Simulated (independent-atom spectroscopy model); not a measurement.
Angle-resolved photoemission from 20 nm B₄C on SiC

Simulated: angle-resolved photoelectron peak ratio of a uniform film on a substrate, with effective attenuation lengths from TPP-2M inelastic mean free paths (nominal band gaps) corrected for elastic scattering by the single-scattering albedo, Dirac-Hartree-Slater cross sections, magic-angle geometry in the dipole approximation. Angles are from the surface normal. Film B₄C (2.48 g/cm³) on SiC (3.21 g/cm³), photon energy 5414.7 eV, peaks B 1s (film) and Si 1s (substrate).

Attenuation lengths: 9.53 nm for the film peak in the film, 6.89 nm for the substrate peak in the film and 5.94 nm in the substrate.

The ratio is R = R∞·[1 − exp(−d/(L_f cos θ))]/exp(−d/(L_s cos θ)), with L_f and L_s the first two lengths and R∞ = 0.05261 the ratio of the bulk signals, which holds the third.

```tsv
emission angle (°)	film/substrate ratio
0	0.842
10	0.884
20	1.03
30	1.37
40	2.18
45	3.03
50	4.63
55	8.09
```
